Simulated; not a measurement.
A generated cell, not matched to a known phase here, of Bi2Te3: C2/c (No. 15), mS20; a = 10.0321 Å, b = 8.1683 Å, c = 8.0028 Å, α = 90.00°, β = 105.36°, γ = 90.00°; Bi 8f (0.097, 0.137, 0.474); Te 4e (0.000, 0.628, 0.250); Te 8f (0.223, 0.390, 0.171). These are PBEsol (plane waves to 420 eV, PAW, scalar-relativistic) values and carry that method's errors. Element references, the lowest calculated here: Te (P3₁21), Bi (R-3m).

### Question
What is the computed formation energy of this C2/c form of Bi2Te3 from the elements (PBEsol)?

### Answer
-0.02 eV/atom.

A lower structure of this composition may exist. Known forms of Bi2Te3 include space group No. 166.

Static energies, no anion corrections, no zero-point energy. Values are rounded to 0.01 eV/atom. Not shown to be the ambient phase of their composition (a lower form may be missing, and a cell relaxed within its start's symmetry can be a saddle point): Bi2Te3 (C2/c). Spin-orbit coupling is missing from these energies, which matters for elements this heavy. The compounds carry no spin polarisation.
